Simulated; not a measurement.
Phonons of a relaxed structure of AlRu by density-functional perturbation theory (low response-accuracy setting, no LO–TO term) at Γ and zone-boundary points with q components 0 or ½ of the primitive reciprocal vectors. Computed with PBEsol (plane waves to 420 eV, PAW, scalar-relativistic). Γ-centred k-mesh 16×16×16, Fermi–Dirac smearing 0.05 eV. The values are rounded to 5 cm⁻¹; in metals and narrow-gap cells they move by 10 % and more with mesh and smearing.

```
CELL_PARAMETERS angstrom
      2.97636     0.00000     0.00000
      0.00000     2.97636     0.00000
      0.00000     0.00000     2.97636
ATOMIC_POSITIONS crystal
  Al 0.00000 0.00000 0.00000
  Ru 0.50000 0.50000 0.50000
```

Space group Pm-3m (No. 221), CsCl type.

```tsv
q	wavenumbers (cm⁻¹; i marks imaginary)
Γ	0 (×3), 320 (×3)
X (½, 0, 0)	165 (×2), 215, 295 (×2), 335
M (½, ½, 0)	105 (×2), 195, 285, 360 (×2)
R (½, ½, ½)	180 (×3), 340 (×3)
```

Problem. What do these wavenumbers say about the structure?

Solution. No instability shows at these points (nothing beyond 15i cm⁻¹, the threshold used here). Other wavevectors were not sampled, so this does not prove stability.

No spin polarisation in the result.
